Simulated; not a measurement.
MgGeN2 (Pna2_1) was relaxed and computed twice (plane waves, PAW), once with LDA and once with PBEsol.

```tsv
	run 1	run 2
cell	a = 5.4521 Å, b = 6.5570 Å, c = 5.1291 Å, α = β = γ = 90.00°	a = 5.502 Å, b = 6.625 Å, c = 5.177 Å, α = β = γ = 90.00°
gap (eV)	3.00	2.74
ΔH_f (eV/atom)	-0.83	-0.67
B₀ by P(V) fit (GPa)	164	154
K_Hill (GPa)	165	155
G_Hill (GPa)	88.2	83.9
highest Γ mode, no LO–TO term (cm⁻¹)	791	772
electron conductivity mass (mₑ)	0.26	0.24
Θ_D (K)	649	636
```

Which run used which functional?

Run 1 is LDA, run 2 is PBEsol.

All cells were relaxed under the symmetry of their starts (and spin orders); stability against distortions was not tested throughout. Spin–orbit coupling is left out wherever it is not named.

Potentials: the later of the program's two PAW sets.

The program is a plane-wave DFT code.

Formation energies count from the lowest solids of the elements computed at the same level, not from gases.
